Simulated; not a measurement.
Input for the program (plane-wave DFT, PAW):

```yaml
crystal:
  lattice:
    - [7.077541, 0.598161, 0.889545]
    - [0.565535, 6.708397, 0.304129]
    - [0.884475, 0.285324, 7.568661]
  atoms:
    - { symbol: Te, position: [0.0968917617, 0.7848199624, 0.9709903375] }
    - { symbol: Te, position: [0.7419889812, 0.6236016529, 0.0380493828] }
    - { symbol: Te, position: [0.2744390654, 0.5643169027, 0.2716142776] }
    - { symbol: Te, position: [0.5449025104, 0.1017512862, 0.1855649024] }
    - { symbol: Se, position: [0.8884894706, 0.9731980032, 0.5766396543] }
    - { symbol: Se, position: [0.4889214699, 0.9955717423, 0.8783304697] }
    - { symbol: Se, position: [0.288550101, 0.2813306999, 0.7575523064] }
    - { symbol: Se, position: [0.8323340615, 0.4382359636, 0.7409584794] }
    - { symbol: Se, position: [0.7385616467, 0.7028000546, 0.5230495523] }
    - { symbol: Se, position: [0.2371332812, 0.8917309326, 0.4405220254] }
    - { symbol: Se, position: [0.5216338605, 0.3730048848, 0.4958623621] }
    - { symbol: Se, position: [0.9226776282, 0.154124442, 0.0668008232] }
basis:
  ecutwfc: 420
kpoints:
  mp_grid: { grid: [5, 5, 5] }
hamiltonian:
  xc: pbe
  dispersion: d3bj
scf:
  occupations: { method: gaussian, width: 0.1 }
  n_extra_bands: 8
output:
  forces: true
  stress: true
  eigenvalues: true
  populations: true
  dos:
    method: { smearing: { sigma: 0.1, scheme: gaussian } }
    projected: true
    de: 0.02
```

Run as
```bash
dft run input.yaml --threads 2 --pin off --max-ram 4096MiB --backend cpu --events-out ev --progress --plain --runs-dir out
```

Method: DFT PBE+D3(BJ), scalar-relativistic, plane waves, PAW.

Abridged output:

```
scf.n_extra_bands = 8 over 96 filled bands (N_el = 192.0): the run solves 104 bands
Pseudopotentials: kind: paw
Pseudopotential: Te, paw, valence charge 16, recommended cutoff 420 eV (normal)
Pseudopotential: Se, paw, valence charge 16, recommended cutoff 420 eV (normal)
Functional definition: PBE
Crystal: 12 atoms, lattice volume = 351.204 Å³
Basis set: ecut = 420 eV, 6865 PW (Γ), exchange–correlation on 96×96×108 points (8 copies of the dense FFT grid, shifted against one another)
Bands: 104, of which v1, the nominal top of the filled ones, is band 96 counted from 1 (95 counted from 0)
Symmetry: 1 space group operations
Space group: P1 (ITA 1), of the structure as read, at distance tolerance 7.1e-5 Å
k-points: 63 of 125 (time reversal used)
Initial density: superposition of atomic densities (neutral atoms: chi_scale 0, normalization atom), corrected by the library's trained network
Initial wavefunctions: pseudopotential atomic-orbital guess
Functional: x = pbe(κ = 0.804, μ = 0.21951497), c = pbe(β = 0.06672455)
SCF iter   1: F=—  HF=-71675.498826 eV  |F-HF|=—  |Δ(HF+E_count)|=         —  Δρ=2.93e-3  dr2=5.51e-2  ethr=1.77e-3  ⟨swp⟩=6.0  Hψ=24945  notcnv=0
SCF iter   2: F=—  HF=-71675.489520 eV  |F-HF|=—  |Δ(HF+E_count)|=   9.31e-3  Δρ=1.51e-3  dr2=9.80e-3  ethr=2.87e-5  ⟨swp⟩=2.0  Hψ=8626  notcnv=0
SCF iter   3: F=—  HF=-71675.489385 eV  |F-HF|=—  |Δ(HF+E_count)|=   1.35e-4  Δρ=4.81e-4  dr2=1.09e-3  ethr=5.10e-6  ⟨swp⟩=2.0  Hψ=8180  notcnv=0
SCF iter   4: F=—  HF=-71675.489497 eV  |F-HF|=—  |Δ(HF+E_count)|=   1.12e-4  Δρ=1.63e-4  dr2=1.39e-4  ethr=5.70e-7  ⟨swp⟩=2.0  Hψ=12009  notcnv=0
SCF iter   5: F=—  HF=-71675.489551 eV  |F-HF|=—  |Δ(HF+E_count)|=   5.37e-5  Δρ=6.35e-5  dr2=2.00e-5  ethr=7.26e-8  ⟨swp⟩=2.0  Hψ=12387  notcnv=0
SCF iter   6: F=—  HF=-71675.489659 eV  |F-HF|=—  |Δ(HF+E_count)|=   1.08e-4  Δρ=2.50e-5  dr2=3.62e-6  ethr=1.04e-8  ⟨swp⟩=2.0  Hψ=12397  notcnv=0
SCF iter   7: F=—  HF=-71675.489661 eV  |F-HF|=—  |Δ(HF+E_count)|=   2.55e-6  Δρ=8.62e-6  dr2=3.83e-7  ethr=1.89e-9  ⟨swp⟩=2.0  Hψ=12391  notcnv=0
SCF iter   8: F=-71675.489662 eV  HF=-71675.489662 eV  |F-HF|=2.01e-8  |Δ(HF+E_count)|=   4.93e-7  Δρ=3.67e-6  dr2=9.61e-8  ethr=5.21e-11  ⟨swp⟩=9.7  Hψ=35751  notcnv=0
SCF 1 converged in 8 iterations: F = -71675.489662 eV  dr2 = 9.61e-8
SCF converged after 8 iterations
Free energy (F): -71675.489662 eV
Harris-Foulkes:  -71675.489662 eV  (|F-HF|=2.01e-8)
Internal energy: -71675.489637 eV  (E = F + TS)
E sigma→0 (E₀):  -71675.489650 eV
Entropy (-TS):   -0.000024 eV (-0.002 meV/atom)
Fermi energy:    7.888293 eV
--- Per-component energies (eV) ---
  E_band       = -4301.525847
  E_kinetic    = 1660.046881
  E_local      = -26227.308019  (includes V_loc(G=0)·N_el)
  E_nonlocal   = -5998.571405
  E_hartree    = 13617.541412
  E_xc         = -1326.144506
  E_vxc        = -1195.214299  (∫ρ·V_xc dr)
  E_paw        = -33942.884907  (= ΣΔE_a)
  E_vpaw       = 224.450373  (= ΣTr[D̂ρ^β])
  E_aug_tail   = -0.005469  (compensation charges beyond the density's cutoff)
  E_ewald      = -19453.905502
  E_disp       = -4.258122  (pairwise vdW)
  E_smearing   = -0.000024  (= −TS)
--- Forces (eV/Å), atoms counted from 1 ---
  atom   1  Te     0.01379289    -0.01313927     0.00745764
  atom   2  Te     0.00059895    -0.02215672    -0.00706732
  atom   3  Te     0.00142073     0.01858463    -0.01121894
  atom   4  Te     0.03176179    -0.01093609    -0.00041763
  atom   5  Se    -0.03013379    -0.00156729     0.01166134
  atom   6  Se     0.00405202     0.00811251    -0.00348903
  atom   7  Se     0.00056803    -0.01243830     0.00525171
  atom   8  Se    -0.01569987     0.00681206     0.01046724
  atom   9  Se    -0.00129476     0.02076561     0.00681049
  atom  10  Se     0.01021877    -0.00117893    -0.01422350
  atom  11  Se     0.01695922    -0.00472496     0.00043884
  atom  12  Se    -0.03224550     0.01192012    -0.00573416
--- Stress (GPa, compression-positive) ---
       -0.051981       0.029431       0.019823
        0.029431       0.037553       0.007068
        0.019823       0.007069      -0.069322
  P = ⅓ Tr σ = -0.0279 GPa (-0.279 kbar)
--- Band table (eV; the first three rows and the last of 63) ---
  k-point 0: bands = ["-40.6596", "-40.6558", "-40.6481", "-40.6442", "-40.5504", "-40.5447", "-40.5322", "-40.5314", "-40.5302", "-40.5231", "-40.4715", "-40.4525", "-40.4168", "-40.4143", "-40.4141", "-40.4076", "-40.4015", "-40.4011", "-40.3935", "-40.3793", "-40.3645", "-40.3599", "-40.3471", "-40.3360", "-40.3322", "-40.3195", "-40.3161", "-40.3014", "-40.2922", "-40.2888", "-40.2476", "-40.2452", "-40.2439", "-40.2350", "-40.1765", "-40.1647", "-40.1462", "-40.1360", "-40.1300", "-40.1248", "-29.8994", "-29.8987", "-29.8163", "-29.7964", "-29.7376", "-29.7343", "-29.6988", "-29.6803", "-29.6753", "-29.6738", "-29.6540", "-29.6214", "-29.6123", "-29.5828", "-29.5528", "-29.5284", "-29.5 ...
  k-point 1: bands = ["-40.6596", "-40.6558", "-40.6481", "-40.6442", "-40.5504", "-40.5447", "-40.5322", "-40.5314", "-40.5302", "-40.5231", "-40.4715", "-40.4525", "-40.4168", "-40.4143", "-40.4141", "-40.4076", "-40.4015", "-40.4011", "-40.3935", "-40.3793", "-40.3645", "-40.3599", "-40.3471", "-40.3360", "-40.3322", "-40.3195", "-40.3161", "-40.3014", "-40.2922", "-40.2888", "-40.2476", "-40.2452", "-40.2439", "-40.2350", "-40.1765", "-40.1647", "-40.1462", "-40.1360", "-40.1300", "-40.1248", "-29.8994", "-29.8987", "-29.8163", "-29.7964", "-29.7376", "-29.7343", "-29.6988", "-29.6803", "-29.6753", "-29.6738", "-29.6540", "-29.6214", "-29.6123", "-29.5828", "-29.5528", "-29.5284", "-29.5 ...
  k-point 2: bands = ["-40.6596", "-40.6558", "-40.6481", "-40.6442", "-40.5504", "-40.5447", "-40.5322", "-40.5314", "-40.5302", "-40.5231", "-40.4715", "-40.4525", "-40.4168", "-40.4143", "-40.4141", "-40.4076", "-40.4015", "-40.4011", "-40.3935", "-40.3793", "-40.3645", "-40.3599", "-40.3471", "-40.3360", "-40.3322", "-40.3195", "-40.3161", "-40.3014", "-40.2922", "-40.2888", "-40.2476", "-40.2452", "-40.2439", "-40.2350", "-40.1765", "-40.1647", "-40.1462", "-40.1360", "-40.1300", "-40.1248", "-29.8994", "-29.8987", "-29.8163", "-29.7964", "-29.7376", "-29.7343", "-29.6989", "-29.6803", "-29.6753", "-29.6738", "-29.6540", "-29.6214", "-29.6123", "-29.5828", "-29.5528", "-29.5284", "-29.5 ...
  k-point 62: bands = ["-40.6596", "-40.6558", "-40.6481", "-40.6442", "-40.5504", "-40.5447", "-40.5322", "-40.5314", "-40.5302", "-40.5231", "-40.4715", "-40.4525", "-40.4168", "-40.4143", "-40.4141", "-40.4076", "-40.4015", "-40.4011", "-40.3935", "-40.3793", "-40.3645", "-40.3600", "-40.3471", "-40.3360", "-40.3322", "-40.3195", "-40.3161", "-40.3014", "-40.2922", "-40.2888", "-40.2476", "-40.2452", "-40.2439", "-40.2350", "-40.1765", "-40.1647", "-40.1462", "-40.1360", "-40.1300", "-40.1248", "-29.8994", "-29.8987", "-29.8162", "-29.7965", "-29.7376", "-29.7343", "-29.6988", "-29.6804", "-29.6751", "-29.6740", "-29.6539", "-29.6213", "-29.6123", "-29.5827", "-29.5527", "-29.5284", "-29. ...
--- Löwdin populations: 12 sites ---
  site symbol q [e]
     0     Te     15.7361
     1     Te     15.7351
     2     Te     15.7518
     3     Te     15.6609
     4     Se     16.0136
     5     Se     16.0801
     6     Se     16.0015
     7     Se     16.0472
     8     Se     15.9749
     9     Se     16.0839
    10     Se     16.0994
    11     Se     16.2008
  spilling = 0.003201 (of n_electrons = 192.000000)
```

The run converged.

It took 2 min on 2 threads of Intel(R) Xeon(R) Platinum 8375C CPU @ 2.90GHz (Ice Lake) (shared host), peak memory 1.8 GiB.

Spin-orbit coupling is left out, which matters for the bands of heavy elements.